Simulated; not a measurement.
# La₂S₃ and its competing phases

Computed with DFT PBE, scalar-relativistic, plane waves, PAW. All cells share a 420 eV cutoff and Γ-centred k meshes spaced at most about 0.3 Å⁻¹ (2π included). No spin polarisation.

The zero of energy is the elements' standard structures at the same level; no fitted shifts are applied.

All energies are static (0 K, no zero-point motion). The reference form of S is held partly by dispersion forces, which this level lacks.

The competitors are the elements and 5 reference phases of this chemical system (from databases or known types: La10S19, La2S3, La3S4, LaS, LaS2), relaxed at the same level; other known phases may be missing.

The candidate was reached from: random cell.

```cif
data_structure
_symmetry_space_group_name_H-M 'P6/mmm'
_symmetry_Int_Tables_number 191
_cell_length_a 7.4985
_cell_length_b 7.4985
_cell_length_c 3.8358
_cell_angle_alpha 90.000
_cell_angle_beta 90.000
_cell_angle_gamma 120.000
_cell_volume 186.78
loop_
_atom_site_label
_atom_site_type_symbol
_atom_site_symmetry_multiplicity
_atom_site_Wyckoff_symbol
_atom_site_fract_x
_atom_site_fract_y
_atom_site_fract_z
_atom_site_occupancy
La1 La 2 d 0.33333 0.66667 0.50000 1
S1 S 3 f 0.50000 0.00000 0.00000 1
```

Problem. Is it stable, and against what?

Solution. Not the lowest form: another structure of the same formula lies lower. Its formation energy is -2.083 eV/atom. The lowest competing phase at this composition is this:

| phase | space group | source | share of atoms | ΔE_f (eV/atom) |
| --- | --- | --- | --- | --- |
| La2S3 | Pnma (No. 62) | Materials Project | 1.0000 | -2.207 |

The candidate lies 124 meV/atom above this phase (125 meV/atom from unrounded values). The candidate matches no cell in the subsets of the Crystallography Open Database and the Materials Project at hand. It is metastable at best. Whether it is a true minimum wasn't tested by phonons.
